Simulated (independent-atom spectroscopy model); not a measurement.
Electron backscattering and penetration of Ca₃Fe₅Sn₃O₁₆

Material: Ca₃Fe₅Sn₃O₁₆, density 5.175 g/cm³ (from a DFT-relaxed cell). Monte Carlo simulation with 6000 electron tracks, free-atom Dirac elastic cross sections and the Joy-Luo stopping power; no straggling, secondaries or channelling.

Beam tilt 0° from the normal.

| beam (keV) | backscatter coefficient | mean exit energy / beam energy | depth holding 99 % of tracks (nm) | median deposition depth (nm) | radius holding 90 % of exits (nm) |
| --- | --- | --- | --- | --- | --- |
| 2 | 0.25 | 0.67 | 45 | 15 | 23 |
| 10 | 0.28 | 0.68 | 550 | 180 | 300 |
| 30 | 0.27 | 0.68 | 3400 | 1100 | 2000 |

Run: 0.98 s of CPU time on 1 thread of Intel(R) Xeon(R) Processor @ 2.60GHz (shared host), peak memory 0.87 GiB.
